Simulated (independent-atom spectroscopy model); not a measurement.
Electron backscattering and penetration of K₂RhF₆

Material: K₂RhF₆, density 3.787 g/cm³ (from a DFT-relaxed cell). Simulated by single-scattering Monte Carlo in a thick homogeneous target (6000 tracks per energy, so values carry statistical noise): Dirac partial-wave elastic cross sections of free atoms and continuous slowing down by the Joy-Luo formula, without straggling or secondary electrons. Tracks are followed down to 3 % of the beam energy or 100 eV, whichever is larger.

Input settings:

```yaml
task: "sem"
elements: ["K", "Rh", "F"]
counts: [2, 1, 6]
density: 3.787   # g/cm^3
beam_energy: [3, 5, 20]   # keV
tilt: 30   # deg
```

Beam tilt 30° from the normal.

```tsv
beam (keV)	backscatter coefficient	mean exit energy / beam energy	depth holding 99 % of tracks (nm)	median deposition depth (nm)	radius holding 90 % of exits (nm)
3	0.27	0.66	100	32	62
5	0.27	0.68	230	74	130
20	0.28	0.68	2300	730	1400
```

Run: 0.86 s of CPU time on 1 thread of Intel(R) Xeon(R) Processor @ 2.60GHz (shared host), peak memory 0.87 GiB.
